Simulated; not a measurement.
MoIr:
```xyz
4
Lattice="4.4545 0.0000 0.0000 0.0000 2.7734 0.0000 0.0000 0.0000 4.8449" Properties=species:S:1:pos:R:3 pbc="T T T"
Mo     1.1136     0.0000     4.0187
Mo     3.3409     0.0000     0.8262
Ir     1.1136     1.3867     1.5743
Ir     3.3409     1.3867     3.2706
```

Relaxed with PBE. Special points in fractions of this cell's reciprocal vectors: Γ (0.000, 0.000, 0.000); X (0.500, 0.000, 0.000); S (0.500, 0.500, 0.000); Y (0.000, 0.500, 0.000); Z (0.000, 0.000, 0.500); U (0.500, 0.000, 0.500); R (0.500, 0.500, 0.500); T (0.000, 0.500, 0.500).

Problem. List the band energies nearest the Fermi level at these points for plane-wave PAW PBE.

Solution. In eV from the Fermi level; about four levels below and three above (degenerate sets whole), none deeper than 8.9 eV; points with the same levels are listed once.

```json
[
 {"k": "Γ", "below": "-1.15 -1.09 -0.81 -0.28", "above": "0.95 2.17 2.66"},
 {"k": "X", "below": "-1.91 -1.91 -0.88 -0.88", "above": "0.57 0.57 1.56 1.56"},
 {"k": "S", "below": "-1.82 -1.82 -1.29 -1.29", "above": "0.01 0.01 1.94 1.94"},
 {"k": "Y", "below": "-1.23 -1.07 -0.91 -0.12", "above": "1.26 1.84 1.91"},
 {"k": "Z", "below": "-0.83 -0.83 -0.74 -0.59", "above": "0.76 1.23 1.58"},
 {"k": "U", "below": "-1.64 -1.64 -1.63 -1.63 -0.89 -0.89", "above": "1.27 1.27 1.60 1.60"},
 {"k": "R", "below": "-4.24 -4.24 -1.07 -1.07", "above": "0.27 0.27 0.56 0.56"},
 {"k": "T", "below": "-1.49 -1.19 -1.02 -0.46", "above": "1.81 2.14 2.22"}
]
```

Space group Pmma. The workflow started from a Materials Project entry (that database holds measured and hypothetical structures alike); the Crystallography Open Database files this formula in space group No. 51, but the cells were not matched. Its standing as an ambient phase is unchecked. Symmetry was held in the PBE relaxation; its stability against distortions is not shown here. No spin polarisation was allowed. Scalar-relativistic: spin–orbit coupling is off unless named, which matters more the heavier the elements.

Potentials: the later of the program's two PAW sets.
